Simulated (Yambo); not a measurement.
Yambo run on Cs3AlF6 (space group Fm-3m, No. 225). The wavefunctions come from this Quantum ESPRESSO step (LDA, PseudoDojo standard norm-conserving files, scalar-relativistic):

```
&CONTROL
  calculation = 'nscf'
  pseudo_dir = './pseudo'
  outdir = './out'
/
&SYSTEM
  ibrav = 0
  nat = 10
  ntyp = 3
  ecutwfc = 84.0
  ecutrho = 336.0
  occupations = 'fixed'
  force_symmorphic = .true.
  nbnd = 288
/
&ELECTRONS
  conv_thr = 1e-08
  diago_full_acc = .true.
  diago_thr_init = 1e-08
/
ATOMIC_SPECIES
F 18.9984 F.upf
Al 26.9815 Al.upf
Cs 132.9055 Cs.upf
CELL_PARAMETERS angstrom
  0.000000000000   4.625045000000   4.625045000000
  4.625045000000   0.000000000000   4.625045000000
  4.625045000000   4.625045000000   0.000000000000
ATOMIC_POSITIONS crystal
F   0.803460000000   0.196540000000   0.196540000000
F   0.196540000000   0.803460000000   0.803460000000
F   0.196540000000   0.803460000000   0.196540000000
F   0.803460000000   0.196540000000   0.803460000000
F   0.196540000000   0.196540000000   0.803460000000
F   0.803460000000   0.803460000000   0.196540000000
Al   0.000000000000   0.000000000000   0.000000000000
Cs   0.750000000000   0.750000000000   0.750000000000
Cs   0.250000000000   0.250000000000   0.250000000000
Cs   0.500000000000   0.500000000000   0.500000000000
K_POINTS automatic
2 2 2 0 0 0
```

Yambo input:

```
rim_cut
gw0
dyson
el_el_corr
HF_and_locXC
ppa
em1d
RandQpts= 1000000
RandGvec= 1 Ry
EXXRLvcs= 84 Ry
VXCRLvcs= 336 Ry
Chimod= "HARTREE"
% BndsRnXp
 1 | 285 |
%
NGsBlkXp= 7 Ry
% LongDrXp
 1.0 | 1.0 | 1.0 |
%
PPAPntXp= 27.2114 eV
% GbndRnge
 1 | 285 |
%
GTermKind= "BG"
DysSolver= "n"
ExtendOut
% QPkrange
 1 | 1 | 36 | 37 |
 2 | 2 | 36 | 37 |
%
```

k points by index: 1 = Γ, 2 = L.

The o-*.qp file then holds:

```
#    K-point    Band    Eo [eV]    E [eV]    E-Eo [eV]    Vxc [eV]    Vnlxc [eV]    Sc|Eo [eV]    Sc|E [eV]    dSc/dw|Eo [eV]    Re(Z)    Im(Z)
#
    1    36    0.000000    -2.348025    -2.348025    -22.33982    -30.21855    4.963796    5.530704    -6.569514    0.805524    -0.001186
    1    37    6.235040    7.642759    1.407719    -8.866094    -4.183000    -3.096860    -3.275375    -3.450542    0.887464    -0.688632E-3
    2    36    -0.011382    -2.349990    -2.338608    -22.13760    -29.90912    4.872865    5.432910    -6.516108    0.806800    -0.001179
    2    37    7.905044    9.411622    1.506578    -9.851278    -5.136979    -3.001055    -3.207720    -3.732553    0.879376    -0.740846E-3
```
(The two width columns are left out.) Convergence of these settings isn't established.

Geometry of the Materials Project entry, not relaxed at this level.
